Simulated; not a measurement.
## From formation energies to a reaction energy: TeAs2

Level of theory: DFT PBE, scalar-relativistic, plane waves, PAW. All cells share a 420 eV cutoff and Γ-centred k meshes spaced at most about 0.3 Å⁻¹ (about 0.25 or finer for metals, 2π included). No spin polarisation.

The zero of energy is the elements' standard structures at the same level; no fitted shifts are applied.

All energies are static (0 K, no zero-point motion). No dispersion correction is applied, so the spacing and binding between layers, chains or molecules are poorly described (Te3As2 C2/m). Spin–orbit coupling, which can matter for Te, is left out. The reference forms of As and Te are held partly by dispersion forces, which this level lacks.

A trial structure of TeAs2 (reached from: random cell; relaxed: space group P-6m2 (No. 187), a = 4.281 Å, c = 5.677 Å) has a formation energy of 0.420 eV/atom. It holds As–As pairs (shortest 2.36 Å). At its composition the lowest mixture among the elements and 2 reference phases computed alike (others may be missing) consists of these:

| phase | source | ΔE_f (eV/atom) |
| --- | --- | --- |
| As (solid) | element | -0.001 |
| Te3As2 (C2/m) | COD | -0.016 |

The lowest database cell of As (-0.001) lies slightly below the reference, hence the non-zero entry.

Question: Write the balanced decomposition and find its energy per atom, per formula unit and per mole of formula units.

Answer: Balancing Te and As gives 3 TeAs2 → 4 As + Te3As2. The left side holds 9 atoms, and the products take 4/9 (As) and 5/9 (Te3As2) of them. The mixture therefore lies at 4/9 × (-0.001) + 5/9 × (-0.016) = -0.009 eV/atom. The reaction energy is -0.009 − (0.420) = -0.429 eV/atom. Times 3 atoms that is -1.287 eV per TeAs2, and times 96.485 it is -124 kJ per mole of TeAs2. Decomposition is downhill, so the trial structure is unstable against this mixture.
